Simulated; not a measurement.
YOF:
```
CELL_PARAMETERS angstrom
      1.90984     1.10265     6.36922
     -1.90984     1.10265     6.36922
      0.00000    -2.20529     6.36922
ATOMIC_POSITIONS crystal
  Y  0.74083 0.74083 0.74083
  Y  0.25917 0.25917 0.25917
  O  0.62180 0.62180 0.62180
  O  0.37820 0.37820 0.37820
  F  0.12991 0.12991 0.12991
  F  0.87009 0.87009 0.87009
```

Relaxed with PBE. Special points in fractions of this cell's reciprocal vectors: Γ (0.000, 0.000, 0.000); T (0.500, 0.500, 0.500); H2 (0.813, 0.187, 0.500); H0 (0.500, -0.187, 0.187); L (0.500, 0.000, 0.000); S0 (0.343, -0.343, 0.000); S2 (0.657, 0.000, 0.343); F (0.500, 0.000, 0.500).

Q: List the band energies nearest the valence-band maximum at these points for plane-wave PAW PBE.

A: In eV from the valence-band maximum; about four levels below and three above (degenerate sets whole), none deeper than 8.9 eV; points with the same levels are listed once.

| k | below | above |
|---|---|---|
| Γ | -1.47 -1.47 -0.93 -0.93 -0.14 | 5.51 6.17 6.17 |
| T | -1.37 -1.37 -1.09 -1.09 -0.49 | 6.18 6.18 6.20 |
| H2 | -1.30 -0.66 -0.60 -0.01 | 5.00 6.59 6.84 |
| L | -1.25 -0.71 -0.32 -0.32 | 5.68 6.30 6.64 |
| S0 | -1.30 -0.64 -0.61 0.00 | 4.99 6.67 6.73 |
| F | -1.39 -0.50 -0.41 -0.31 | 5.48 6.54 6.72 |

Space group R-3m. The workflow started from a Materials Project entry (that database holds measured and hypothetical structures alike); the Crystallography Open Database files this formula in space group No. 166, but the cells were not matched. Whether it is the stable phase at ambient conditions was not checked. The PBE relaxation kept the symmetry of its start; its stability against distortions is not shown here. No spin polarisation was allowed. Scalar-relativistic: spin–orbit coupling is off unless named, which matters more the heavier the elements.

Potentials: the later of the program's two PAW sets.
